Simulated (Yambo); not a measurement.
Yambo run on CdZnSe2 (space group P3m1, No. 156). The wavefunctions come from this Quantum ESPRESSO step (PBE, PseudoDojo stringent norm-conserving files, scalar-relativistic):

```
&CONTROL
  calculation = 'nscf'
  pseudo_dir = './pseudo'
  outdir = './out'
/
&SYSTEM
  ibrav = 0
  nat = 4
  ntyp = 3
  ecutwfc = 120.0
  ecutrho = 480.0
  occupations = 'fixed'
  force_symmorphic = .true.
  nbnd = 373
/
&ELECTRONS
  conv_thr = 4e-09
  diago_full_acc = .true.
  diago_thr_init = 1e-08
/
ATOMIC_SPECIES
Zn 65.3800 Zn.upf
Se 78.9710 Se.upf
Cd 112.4140 Cd.upf
CELL_PARAMETERS angstrom
  4.124603028098   0.000000000000   0.000000000000
 -2.062301514049   3.572011002859   0.000000000000
  0.000000000000   0.000000000000   6.826640259000
ATOMIC_POSITIONS crystal
Zn   0.000000000000   0.000000000000   0.001207650000
Se   0.666666666667   0.333333333333   0.109124834100
Se   0.000000000000   0.000000000000   0.644270937300
Cd   0.666666666667   0.333333333333   0.493406578600
K_POINTS automatic
3 3 2 0 0 0
```

Yambo input:

```
rim_cut
gw0
dyson
el_el_corr
HF_and_locXC
ppa
em1d
RandQpts= 1000000
RandGvec= 1 Ry
EXXRLvcs= 120 Ry
VXCRLvcs= 480 Ry
Chimod= "HARTREE"
% BndsRnXp
 27 | 372 |
%
NGsBlkXp= 12 Ry
% LongDrXp
 1.0 | 1.0 | 1.0 |
%
PPAPntXp= 27.2114 eV
% GbndRnge
 1 | 372 |
%
GTermKind= "BG"
DysSolver= "n"
ExtendOut
% QPkrange
 1 | 1 | 44 | 45 |
 2 | 2 | 44 | 45 |
 5 | 5 | 44 | 45 |
 6 | 6 | 44 | 45 |
%
```

k points by index: 1 = Γ, 2 = A, 5 = K, 6 = H.

Resulting energies as the program prints them:

```
#    K-point    Band    Eo [eV]    E [eV]    E-Eo [eV]    Vxc [eV]    Vnlxc [eV]    Sc|Eo [eV]    Sc|E [eV]    dSc/dw|Eo [eV]    Re(Z)    Im(Z)
#
    1    44    0.000000    -0.629760    -0.629760    -16.29730    -18.99073    1.896629    2.063666    -7.216312    0.790390    -0.001421
    1    45    0.779299    0.853172    0.073873    -12.32994    -8.481413    -3.757151    -3.774652    -6.437382    0.808687    -0.001337
    2    44    -0.257739    -0.921080    -0.663340    -15.65323    -18.41443    1.921386    2.097862    -7.238120    0.789889    -0.001436
    2    45    2.108496    2.221898    0.113401    -12.26980    -8.098722    -4.030096    -4.057674    -6.610775    0.804541    -0.001368
    5    44    -1.905334    -2.708174    -0.802840    -14.15185    -17.29215    2.120088    2.337453    -7.366214    0.786963    -0.001494
    5    45    3.847349    3.711713    -0.135636    -9.166925    -5.484219    -3.848718    -3.818342    -6.100281    0.816870    -0.001540
    6    44    -1.292269    -1.995006    -0.702737    -14.52634    -17.34024    1.921747    2.111160    -7.333243    0.787714    -0.001475
    6    45    3.550365    3.812871    0.262506    -12.16161    -7.754525    -4.081450    -4.144582    -6.541247    0.806198    -0.001365
```
(The two width columns are left out.) Convergence of these settings isn't established.

Spin-orbit coupling is not included.

Geometry relaxed with PBEsol.

The structure is a Materials Project entry; no match was found in the copy of COD used, and its stability was not checked.
